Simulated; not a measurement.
Here is the system:

AgF2:
```cif
data_Ag4F8
_chemical_formula_sum 'Ag4 F8'
_space_group_name_H-M_alt 'P 1'
_space_group_IT_number 1
_cell_length_a 5.17833
_cell_length_b 5.62137
_cell_length_c 5.79136
_cell_angle_alpha 90.000
_cell_angle_beta 90.000
_cell_angle_gamma 90.000
loop_
_space_group_symop_operation_xyz
  'x, y, z'
loop_
_atom_site_label
_atom_site_type_symbol
_atom_site_fract_x
_atom_site_fract_y
_atom_site_fract_z
_atom_site_occupancy
Ag1 Ag 0.50000 0.00000 0.50000 1
Ag2 Ag 0.50000 0.50000 0.00000 1
Ag3 Ag 0.00000 0.50000 0.50000 1
Ag4 Ag 0.00000 0.00000 0.00000 1
F1 F 0.69039 0.30056 0.62217 1
F2 F 0.30961 0.69944 0.37783 1
F3 F 0.30961 0.80056 0.87783 1
F4 F 0.69039 0.19944 0.12217 1
F5 F 0.19039 0.19944 0.37783 1
F6 F 0.80961 0.80056 0.62217 1
F7 F 0.80961 0.69944 0.12217 1
F8 F 0.19039 0.30056 0.87783 1
```
The run started spin-polarised and ended antiferromagnetic.

This is the PBEsol-relaxed structure.

**Question.** All from plane-wave PAW PBEsol, unless another level is named. Estimate the polycrystalline Young's modulus (Voigt–Reuss–Hill average).

**Answer.** 45.1 GPa.

**Question.** And the highest zone-centre frequency (without LO–TO term)?

**Answer.** 469 cm⁻¹.

Space group Pbca. The workflow started from a Materials Project entry (that database holds measured and hypothetical structures alike); the Crystallography Open Database files this formula in space group No. 61, but the cells were not matched. Its standing as an ambient phase is unchecked. The cell was relaxed with PBEsol under the symmetry of its start, as lowered by the spin order; of distortions, only those at the zone centre were tested. Magnetic state: antiferromagnetic, the only order run, not a proven ground state. No Hubbard U is applied. A layered crystal computed without a dispersion correction: the cell and the soft elastic constants may depend on that.

Potentials: the later of the program's two PAW sets.
